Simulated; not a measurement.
The elements of this relaxed trial crystal are hidden behind letters.

```
lattice vectors (Å)
   2.8562    0.0000    0.0000
   0.0000    2.8562    0.0000
   0.0000    0.0000   12.6513
fractional positions
X 0.0000 0.5000 0.5817
X 0.5000 0.0000 0.4183
X 0.5000 0.0000 0.7436
X 0.0000 0.5000 0.2564
Z 0.0000 0.5000 0.9109
Z 0.5000 0.0000 0.0891
```

All numbers below come from DFT PBE, scalar-relativistic, plane waves, PAW. Cutoff 420 eV, Γ-centred 10×10×4 mesh (6-atom cell), Gaussian smearing of 0.10 eV, no spin polarisation.

- Space group: P4/nmm (No. 129)
- Conventional cell: a = 2.856 Å, c = 12.651 Å
- Volume per atom: 17.20 Å³
- Density: 3.98 g/cm³
- Energy over the elements: +0.02 eV/atom
- Gap on the 10×10×4 mesh of the 6-atom cell: 0 eV (a metal)

Energies are uncorrected and count from the elements' standard states at the same level.

Problem. X is a p-block element of period 3 and Z is a p-block element of period 4. Which elements are they?

Solution. X = Al, Z = Ga, so the formula is Al2Ga. Density times volume gives a mean mass of 3.98 × 17.20/1.6605 = 41.2 u per atom, and this set has 41.2 u. Among the elements that the hints allow, noble gases aside, only these give it. Around Al on its first site lie 12 Al at 2.86–2.89 Å; Al on its second site has 8 Al at 2.86–2.88 Å and 4 Ga at 2.92 Å; Ga has 4 Ga at 2.86 Å, 4 Al at 2.92 Å and 4 Ga at 3.03 Å.

A structure relaxed within its symmetry needn't be a true minimum.

Run times: of two of the runs behind this (PBE cell relaxation; inputs of 6 atoms), the shorter took 13 s of wall time and the longer 57 s, on one thread of Arm Neoverse V1. Launch command: `dft run input.yaml --threads 1 --pin off --max-ram 2560MiB --backend cpu --events-out ev --progress --plain --runs-dir out`. The hosts were shared, and the program was a development build.
